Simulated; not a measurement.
Task: Name crystals whose computed values (LDA (plane waves, PAW)) fall in these windows: B₀ by P(V) fit (GPa) 10 to 14; ε∞ 2.5 to 3.4; electron conductivity mass (mₑ) 0.50 to 0.64.

Result: 

| crystal | B₀ by P(V) fit (GPa) | ε∞ | electron conductivity mass (mₑ) |
|---|---|---|---|
| BeCl2, Ibam (Be on 4a, Cl on 8j) | 12.3 | 2.89 | 0.59 |
| GaCl3, C2/m (Ga on 4i, Cl on 4g, Cl on 4i, Cl on 4i) | 11.1 | 3.10 | 0.51 |
Others may fit too.

Standing as an ambient phase not checked: BeCl2, Ibam (Be on 4a, Cl on 8j); GaCl3, C2/m (Ga on 4i, Cl on 4g, Cl on 4i, Cl on 4i). Weakly bound layers, chains or molecules computed without a dispersion correction, so cells and soft constants are ill determined: BeCl2, Ibam (Be on 4a, Cl on 8j); GaCl3, C2/m (Ga on 4i, Cl on 4g, Cl on 4i, Cl on 4i). All cells were relaxed under the symmetry of their starts (and spin orders); stability against distortions was not tested throughout. Scalar-relativistic: spin–orbit coupling is off unless named, which matters more the heavier the elements.

Potentials: the later of the program's two PAW sets.
